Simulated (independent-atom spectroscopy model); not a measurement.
## X-ray reflectivity of WS₂ / BaTiO₃ / Zr / Ga₂O₃ / Si

Calculated: specular X-ray reflectivity by Parratt recursion with Névot-Croce roughness and Henke factors; no beam divergence or background; θ is the grazing angle of incidence, not 2θ. Photon energy 8047.8 eV; layers from the top.

```tsv
layer	density (g/cm³)	thickness (nm)	roughness of its top (nm)
WS₂	7.18	3.76	0.59
BaTiO₃	5.81	25	0.41
Zr	6.2	16.9	0.33
Ga₂O₃	5.32	11.1	0.36
Si	2.33	substrate	0.94
```

```csv
θ (°),log₁₀ R
0.07,-0.01
0.09,-0.02
0.11,-0.02
0.13,-0.03
0.15,-0.03
0.17,-0.04
0.19,-0.05
0.21,-0.05
0.23,-0.06
0.25,-0.08
0.27,-0.10
0.29,-0.13
0.31,-0.19
0.33,-0.36
0.35,-0.53
0.37,-0.74
0.39,-0.99
0.41,-1.02
0.43,-1.07
0.45,-1.39
0.47,-1.27
0.49,-1.44
0.51,-1.77
0.53,-1.52
0.55,-1.58
0.57,-1.91
0.59,-1.89
0.61,-1.89
0.63,-2.13
0.65,-2.11
0.67,-2.06
0.69,-2.25
0.71,-2.35
0.73,-2.27
0.75,-2.46
0.77,-2.78
0.79,-2.53
0.81,-2.43
0.83,-2.70
0.85,-3.03
0.87,-2.80
0.89,-2.80
0.91,-3.15
0.93,-3.24
0.95,-3.00
0.97,-3.06
0.99,-3.31
1.01,-3.40
1.03,-3.43
1.05,-3.63
1.07,-3.57
1.09,-3.42
1.11,-3.56
1.13,-3.91
1.15,-3.78
1.17,-3.65
1.19,-3.92
1.21,-4.32
1.23,-3.86
1.25,-3.69
```

The reflectivity stays below one half from 0.33° on. Away from its ends the grid shows 11 minima deeper than 0.02 in log₁₀ R, and log₁₀ R is -3.7 at 1.25°. Above the critical angle this step would barely resolve the fastest fringes.
